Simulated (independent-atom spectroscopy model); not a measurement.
# NaTlO: microprobe k-ratios

Material: NaTlO, density 6.747 g/cm³ (from a DFT-relaxed cell). k-ratios are calculated against notional pure-element standards by Monte Carlo with 8000 tracks; absorption is included, secondary fluorescence is not, and H to Be give no line. Absorption of lines under 1 keV comes from tables that are poor there, so their k-ratios are uncertain by tens of per cent; lines near an edge of the matrix are ill-defined too.

Beam 20 keV at normal incidence, take-off angle 40°.

| line | mass share (%) | k-ratio | k / mass fraction | escaping fraction | mean depth (nm) |
| --- | --- | --- | --- | --- | --- |
| Na Kα | 9.4 | 0.0418 | 0.44 | 0.26 | 450 |
| Tl Mα | 84.0 | 0.794 | 0.95 | 0.69 | 430 |
| O Kα | 6.6 | 0.0206 | 0.31 | 0.12 | 470 |

Run: 0.81 s of CPU time on 1 thread of Intel(R) Xeon(R) Processor @ 2.60GHz (shared host), peak memory 0.87 GiB. The time includes the standards where they had not yet been cached.
